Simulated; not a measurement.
A run. Input:

Input:
```yaml
crystal:
  lattice:
    - [0.0, 2.7275727335, 2.7275727335]
    - [2.7275727335, 0.0, 2.7275727335]
    - [2.7275727335, 2.7275727335, 0.0]
  atoms:
    - { symbol: Ca, position: [0.0, 0.0, 0.0] }
kpoints:
  mp_grid: { grid: [13, 13, 13] }
  band_path:
    path:
      - [[0.0, 0.0, 0.0], [0.5, 0.0, 0.5], [0.625, 0.25, 0.625]]  # Γ-X-U
      - [[0.375, 0.375, 0.75], [0.0, 0.0, 0.0], [0.5, 0.5, 0.5], [0.5, 0.25, 0.75], [0.5, 0.0, 0.5]]  # K-Γ-L-W-X
    npoints: 18
basis: { xc_grid: 2 }
hamiltonian:
  xc: pbesol
  pseudopotentials: { kind: paw }
scf:
  n_extra_bands: 8
  convergence: { dr2_threshold: 0.0000000001 }
  occupations: { method: gaussian, width: 0.1 }
checkpoint: { write: metal.run }
output:
  forces: true
  stress: true
  eigenvalues: true
  cutoff_correction: 700 eV
  dos:
    e_range: [-15.0, 12.0]
    de: 0.05
    nscf_kmesh: { grid: [20, 20, 20] }
    projected: { site_lists: { cell: [Ca] } }
```

Output (shortened):

```
Pseudopotential: Ca, paw, valence charge 10
Functional definition: PBEsol
Crystal: 1 atoms, lattice volume = 40.584 Å³
Basis set: ecut = 420 eV, 821 PW (Γ), exchange–correlation on 54×54×54 points (8 copies of the dense FFT grid, shifted against one another)
Bands: 13, of which v1, the nominal top of the filled ones, is band 5 counted from 1 (4 counted from 0)
Symmetry: 48 space group operations
Space group: Fm-3m (ITA 225), of the structure as read, at distance tolerance 3.4e-5 Å
k-points: 84 of 2197
SCF iter   1: F=—  HF=-1793.736174 eV  |F-HF|=—  |Δ(HF+E_count)|=         —  Δρ=2.19e-3  dr2=1.85e-3  ethr=1.77e-3  ⟨swp⟩=7.5  Hψ=8697  notcnv=0  defer=28
preconditioner: auto → none
SCF iter   2: F=—  HF=-1793.735499 eV  |F-HF|=—  |Δ(HF+E_count)|=   6.76e-4  Δρ=9.52e-4  dr2=3.72e-4  ethr=1.85e-5  ⟨swp⟩=1.9  Hψ=2049  notcnv=0  defer=34
SCF iter   3: F=—  HF=-1793.735389 eV  |F-HF|=—  |Δ(HF+E_count)|=   1.09e-4  Δρ=1.68e-4  dr2=8.78e-6  ethr=3.72e-6  ⟨swp⟩=2.6  Hψ=1297  notcnv=0  defer=34
SCF iter   4: F=—  HF=-1793.735390 eV  |F-HF|=—  |Δ(HF+E_count)|=   5.58e-7  Δρ=3.37e-5  dr2=5.20e-7  ethr=8.78e-8  ⟨swp⟩=2.4  Hψ=1330  notcnv=0  defer=34
SCF iter   5: F=—  HF=-1793.735389 eV  |F-HF|=—  |Δ(HF+E_count)|=   8.76e-7  Δρ=3.80e-6  dr2=7.20e-9  ethr=5.20e-9  ⟨swp⟩=2.3  Hψ=1259  notcnv=0  defer=34
SCF iter   6: F=—  HF=-1793.735389 eV  |F-HF|=—  |Δ(HF+E_count)|=   2.82e-9  Δρ=5.55e-7  dr2=1.43e-10  ethr=7.20e-11  ⟨swp⟩=2.5  Hψ=1288  notcnv=0  defer=34
SCF iter   7: F=-1793.735389 eV  HF=-1793.735389 eV  |F-HF|=4.55e-13  |Δ(HF+E_count)|=  7.00e-11  Δρ=1.68e-8  dr2=1.30e-13  ethr=1.00e-12  ⟨swp⟩=8.0  Hψ=4553  notcnv=0
SCF 1 converged in 7 iterations: F = -1793.735389 eV  dr2 = 1.30e-13
NSCF: frozen V_eff on 110 k-points
NSCF: frozen V_eff on 256 k-points
SCF converged after 7 iterations
Free energy (F): -1793.735389 eV
Harris-Foulkes:  -1793.735389 eV  (|F-HF|=4.55e-13)
Internal energy: -1793.727564 eV  (E = F + TS)
E sigma→0 (E₀):  -1793.731476 eV
Entropy (-TS):   -0.007825 eV (-7.825 meV/atom)
Estimated correction to a cutoff of 700 eV: -0.000072 eV
Fermi energy:    5.148894 eV
--- Per-component energies (eV) ---
  E_band       = -171.634060
  E_kinetic    = 275.517847
  E_local      = -837.085619  (includes V_loc(G=0)·N_el)
  E_nonlocal   = 64.723560
  E_hartree    = 279.149231
  E_xc         = -134.307376
  E_vxc        = -168.278669  (∫ρ·V_xc dr)
  E_paw        = -836.723666  (= ΣΔE_a)
  E_vpaw       = -64.809623  (= ΣTr[D̂ρ^β])
  E_aug_tail   = -0.000006  (compensation charges beyond the density's cutoff)
  E_ewald      = -605.120329
  E_core_change = 0.118794  (= ΣΔE_core)
  E_smearing   = -0.007825  (= −TS)
  E_closure    =  0.000000  (closes the sum)
  Σ components = -1793.735389   (vs F -1793.735389, Δ=0.00e0)
  [band-id]    e_kinetic+e_local+e_nonlocal+2·e_hartree+e_vxc+e_vpaw+e_augmentation_tail = -171.634050   (vs E_band -171.634060, Δ=1.07e-5)
--- Forces (eV/Å), atoms counted from 1 ---
  atom   1  Ca     0.00000000     0.00000000     0.00000000
  max |Σ_I F_I| component: 0.0 eV/Å
--- Stress (GPa, compression-positive) ---
       -0.003287       0.000000       0.000000
        0.000000      -0.003287       0.000000
        0.000000       0.000000      -0.003287
  P = ⅓ Tr σ = -0.0033 GPa (-0.033 kbar)
--- Band table (eV; the first three rows and the last of 84) ---
  k-point 0: bands = ["-36.6160", "-17.6042", "-17.6042", "-17.6042", "1.0470", "7.5243", "7.5243", "7.5243", "8.6519", "8.6519", "14.4091", "16.5196", "16.5196"]
  k-point 1: bands = ["-36.6151", "-17.6137", "-17.6055", "-17.6055", "1.1517", "7.4098", "7.5649", "7.5649", "8.6159", "8.6159", "14.5466", "15.7345", "16.6076"]
  k-point 2: bands = ["-36.6124", "-17.6398", "-17.6090", "-17.6090", "1.4592", "7.1065", "7.6518", "7.6518", "8.5586", "8.5586", "14.3118", "14.9796", "16.7970"]
  k-point 83: bands = ["-36.5940", "-17.7169", "-17.7034", "-17.6624", "5.2479", "5.8344", "5.8767", "7.8636", "9.4899", "10.2065", "10.7648", "10.8676", "12.3388"]
```

Cost: roughly 10 core-seconds on shared cores.

The cell was relaxed with PBEsol under the symmetry of its start.

Potentials: the later of the program's two PAW sets.

The program is a plane-wave DFT code.
